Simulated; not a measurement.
According to LDA in a plane-wave PAW code, Li in the 9R (Sm type) structure (R-3m) relaxes to a = 2.993 Å, c = 21.983 Å. Li on 6c has 12 nearest neighbours from 2.99 Å (anticuboctahedral); Li on 3a has 12 nearest neighbours from 2.99 Å (cuboctahedral).

Electronic character: metallic (no gap).

An equation-of-state fit gives a bulk modulus of 15.0 GPa. The relaxed-ion elastic constants in GPa are C11 = 23.8, C12 = 13.7, C13 = 7.5, C14 = 1.5, C33 = 30.4, C44 = 5.1. The elastic constants imply a Debye temperature near 387 K. The highest mode at Γ lies at 290 cm⁻¹.

The first step of the workflow began from a Materials Project structure, measured or hypothetical; the Crystallography Open Database files this formula in space group No. 166, but the cells were not matched. It is not the phase usual at ambient conditions (space group No. 229). Symmetry was held in the LDA relaxation; of distortions, only those at the zone centre were tested. As this level gives no gap, shear constants depend on the k-mesh and smearing (Fermi–Dirac, 0.1 eV here). As this level gives no gap, phonon frequencies hold no LO–TO term and depend on the k-mesh and smearing (Fermi–Dirac, 0.1 eV here). Axis ratios of metals converge slowly with the k-mesh, so a and c are less sure than the volume.

Potentials: the later of the program's two PAW sets.
